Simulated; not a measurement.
Input and command of a plane-wave DFT calculation:

```yaml
crystal:
  lattice:
    - [5.5960302591, 0.0, 0.0]
    - [0.0, -5.5960302591, 0.0]
    - [0.0, 0.0, -5.5960302591]
  atoms:
    - { symbol: Al, position: [0.0, 1.0, 1.0] }
    - { symbol: B, position: [0.5, 0.5, 1.0] }
    - { symbol: Al, position: [0.5, 1.0, 0.5] }
    - { symbol: B, position: [0.0, 0.5, 0.5] }
    - { symbol: Cu, position: [0.5, 0.0, 0.0] }
    - { symbol: Cu, position: [0.0, 0.5, 0.0] }
    - { symbol: Cu, position: [0.0, 0.0, 0.5] }
    - { symbol: Cu, position: [0.5, 0.5, 0.5] }
    - { symbol: Cu, position: [0.25, 0.25, 0.25] }
    - { symbol: Cu, position: [0.75, 0.75, 0.25] }
    - { symbol: Cu, position: [0.75, 0.25, 0.75] }
    - { symbol: Cu, position: [0.25, 0.75, 0.75] }
    - { symbol: Cu, position: [0.75, 0.75, 0.75] }
    - { symbol: Cu, position: [0.25, 0.25, 0.75] }
    - { symbol: Cu, position: [0.25, 0.75, 0.25] }
    - { symbol: Cu, position: [0.75, 0.25, 0.25] }
basis:
  ecutwfc: 420
kpoints:
  mp_grid: { grid: [6, 6, 6] }
hamiltonian:
  xc: pbesol
scf:
  occupations: { method: gaussian, width: 0.1 }
output:
  forces: true
  stress: true
  eigenvalues: true
relax:
  adjacent_minimum: "off"
  f_tol: 0.015
  max_steps: 60
  cell: { stress_tol: 0.15 }
```

```bash
dft run input.yaml --threads 2 --pin off --max-ram 5120MiB --backend cpu --events-out ev --progress --plain --runs-dir out
```

Processor: Arm Neoverse V2, 2 threads, on a host shared with other jobs.

Problem. How long does it run, and how much memory does it take?

Solution. About 12 min on 2 threads of Arm Neoverse V2 (shared host), peak memory 1.1 GiB. It solves 144 bands at 40 k points (the mesh reduced by symmetry) with about 3453 plane waves (on the last cell), in 114 SCF iterations over 15 ionic steps.
